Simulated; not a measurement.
Is this Sb₂Au₃ stable against decomposition?

The calculation used an electronic-structure code, DFT PBE, scalar-relativistic, plane waves, PAW. Settings: cutoff 420 eV, Γ-centred meshes spaced at most about 0.3 Å⁻¹, and about 0.25 Å⁻¹ or finer for metals (2π included), Gaussian smearing. No spin polarisation.

The zero of energy is the elements' standard structures at the same level; no fitted shifts are applied.

These are static total energies at zero pressure. Spin–orbit coupling, which can matter for Au and Sb, is left out.

The competitors are the elements and 3 reference phases of this chemical system (from databases or known types: Sb2Au, Sb3Au, SbAu3), relaxed at the same level; other known phases may be missing.

The candidate was reached from: Br2Cl3 type (R-3m).

```
Sb Au
1.0
     4.34075    2.50613    2.16701
    -4.34075    2.50613    2.16701
     0.00000   -5.01226    2.16701
Sb Au
2 3
Direct
  0.71332 0.71332 0.71332
  0.28669 0.28669 0.28669
  0.00000 0.50000 0.00000
  0.00000 0.00000 0.50000
  0.50000 0.00000 0.00000
```

The lowest competing mixture at this composition:

```csv
phase,space group,source,share of atoms,ΔE_f (eV/atom)
Au,-,element,0.4000,-0.0026
Sb2Au,Pa-3 (No. 205),COD,0.6000,-0.072
```

The lowest database cell of Au (-0.0026) lies slightly below the reference, hence the non-zero entry.

Question: What are the hull's energy here, the candidate's formation energy and its margin?

Answer: The hull lies at -0.044 eV/atom, the weighted sum of the last column. The candidate has 0.133 eV/atom, which is 177 meV/atom above it. The candidate matches no cell in the subsets of the Crystallography Open Database and the Materials Project at hand. It is metastable at best. Whether it is a true minimum wasn't tested by phonons. It holds Sb–Sb pairs (shortest 2.77 Å).
